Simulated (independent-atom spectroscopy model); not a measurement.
# Microprobe k-ratios of CaCu₄As₂

Material: CaCu₄As₂, density 6.643 g/cm³ (from a DFT-relaxed cell). k-ratios are calculated against notional pure-element standards by Monte Carlo with 8000 tracks; absorption is included, secondary fluorescence is not, and H to Be give no line.

Beam 15 keV at normal incidence, take-off angle 52.5°.

| line | mass share (%) | k-ratio | k / mass fraction | escaping fraction | mean depth (nm) |
| --- | --- | --- | --- | --- | --- |
| Ca Kα | 9.0 | 0.0958 | 1.06 | 0.91 | 230 |
| Cu Kα | 57.2 | 0.573 | 1.00 | 0.99 | 170 |
| As Lα | 33.7 | 0.187 | 0.55 | 0.45 | 270 |

Run: 0.70 s of CPU time on 1 thread of Intel(R) Xeon(R) Processor @ 2.60GHz (shared host), peak memory 0.87 GiB. The time includes the standards where they had not yet been cached.
